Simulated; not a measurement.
ZrO$_{2}$ (space group Pnma)

```
CELL_PARAMETERS angstrom
      7.58045     0.00000     0.00000
      0.00000     3.39862     0.00000
      0.00000     0.00000     5.34845
ATOMIC_POSITIONS crystal
  Zr 0.83070 0.25000 0.14527
  Zr 0.16930 0.75000 0.85473
  Zr 0.66930 0.75000 0.64527
  Zr 0.33070 0.25000 0.35473
  O  0.11057 0.25000 0.10707
  O  0.88943 0.75000 0.89293
  O  0.38943 0.75000 0.60707
  O  0.61057 0.25000 0.39293
  O  0.35855 0.75000 0.12794
  O  0.64145 0.25000 0.87206
  O  0.14145 0.25000 0.62794
  O  0.85855 0.75000 0.37206
```

The slice is a (100) plane (indices of the conventional cell) through the point (0.859, 0.750, 0.372) (fractional), spanned by u = [010] and v = [001] in vectors of this cell: u (3.40 Å) and v (5.35 Å, at 90° to u). It covers one period; positions are fractions (u, v).

Method: LDA (plane waves to 420 eV, PAW, scalar-relativistic). k mesh 4×8×5. Near the nuclei the fields are pseudised (PAW); where an atom keeps semicore shells as valence, they peak there. This structure of ZrO2 comes from the Materials Project and wasn't matched to a measured cell, so whether it has been observed is unchecked; at ambient conditions pure ZrO2 is monoclinic (space group No. 14), and it turns tetragonal (No. 137) and then cubic (No. 225) on heating. ZrO2 is run without spin polarisation. ZrO2 was relaxed with its symmetry unable to fall.

Predict the map of the electron localisation function (ELF) on the slice.


```
|xxx@@#-..:::..-#@@xx|
|xx@@%=::=***=::=%@@x|
|@@@@*::+%@@@%+::*@@@|
|@@%*-:=%@@@@@%=:-*%@|
|##*-.-#@@@%@@@#-.-*#|
|==:..=%@%xxx%@%=..:=|
|... .+%@#xxx#@%+. ..|
|.   .+@@%xxx%@@+.   |
|::...=%@@xxx@@%=...:|
|**=:.-#@@@@@@@#-.:=*|
|@%%+::=#@@@@@#=::+%%|
|@@@%+::-*#%#*-::+%@@|
|@@@@%=..:---:..=%@@@|
|xx@@@*:.     .:*@@@x|
|xx%@@#=.     .=#@@%x|
|xx%@@#=.     .=#@@%x|
|x%@@@#=.     .=#@@@%|
|@@@@%*-.     .-*%@@@|
|@@@%#+:.     .:+#%@@|
|%%%#+-.       .-+#%%|
|+++=-.         .-=++|
|::...           ...:|
|                    |
|                    |
|....             ...|
|++=--:.       .:--=+|
|%%##+=:.     .:=+##%|
|@@@%#*=:     :=*#%@@|
|@@@@%#+:     :+#%@@@|
|xx@@@%+:     :+%@@@x|
|xxx@@%+:     :+%@@xx|
|xxx@@%=.     .=%@@xx|
```
Scale: ten equal steps from 0.02 (start of ' ') to 0.85 (end of '@'), in the order ' .:-=+*#%@'. Values: electron localisation function (ELF). The map has 20 points along u (one character each, u = 0 at the left) and 32 along v (v = 0 in the bottom row). Points within 0.4 Å of a nucleus are blanked (x), as the pseudised field means little there.
